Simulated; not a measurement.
ZnGeP2 (chalcopyrite)

```yaml
crystal:
  lattice:
    - [-2.71214, 2.71214, 5.35469]
    - [2.71214, -2.71214, 5.35469]
    - [2.71214, 2.71214, -5.35469]
  atoms:
    - { symbol: Zn, position: [0.75000, 0.25000, 0.50000] }
    - { symbol: Zn, position: [0.00000, 0.00000, 0.00000] }
    - { symbol: Ge, position: [0.25000, 0.75000, 0.50000] }
    - { symbol: Ge, position: [0.50000, 0.50000, 0.00000] }
    - { symbol: P, position: [0.12666, 0.12500, 0.50166] }
    - { symbol: P, position: [0.62334, 0.62500, 0.49834] }
    - { symbol: P, position: [0.37500, 0.87334, 0.99834] }
    - { symbol: P, position: [0.87500, 0.37666, 0.00166] }
```

This relaxed cell (volume V₀) is scaled evenly in all directions, its shape held. The atoms relax within the cell's symmetry.

All values below come from PBEsol (plane waves to 420 eV, PAW, scalar-relativistic). k mesh 9×9×9 (Γ-centred), Fermi-Dirac smearing 0.05 eV. Energies are smeared free energies. Stress and pressure are positive under compression. With the shape held, the modulus is that of even scaling; a crystal free to change shape is softer. Relaxed ZnGeP2 has the space group of a phase filed in the COD or a table of measured cells, and wasn't matched to it further. ZnGeP2 was relaxed with its symmetry unable to fall. ΔE is measured from the relaxed starting cell.

```csv
V (Å³/atom),ΔE (meV/atom)
17.724,62.2
18.217,33.2
18.709,14.1
19.201,3.4
19.694,0.0
20.186,3.1
20.678,11.7
21.171,withheld
21.663,42.9
```

Task: Fit a third-order Birch-Murnaghan form (E₀, V₀, B₀, B₀′ free) to the given rows and predict ΔE at V = 21.171.

Result: Least squares on the 8 given rows: ΔE = E₀ + (9V₀B₀/16)·y²·[2 + (B₀′ − 4)y], y = (V₀/V)^(2/3) − 1, with V₀ = 19.693 Å³/atom, B₀ = 83.20 GPa (160.2 GPa = 1 eV/Å³; the term in eV is multiplied by 1000), B₀′ = 4.56, E₀ = 0.03 meV/atom; root-mean-square residual 0.02 meV/atom. At 21.171 the fit gives 25.2 meV/atom; the calculation gives 25.2 meV/atom, the same to the digits shown. For the pressure the fit gives -5.1 GPa against the computed -5.1 GPa.

(Under strain, the slope of the energy per volume gives the stress and its curvature an elastic modulus.)
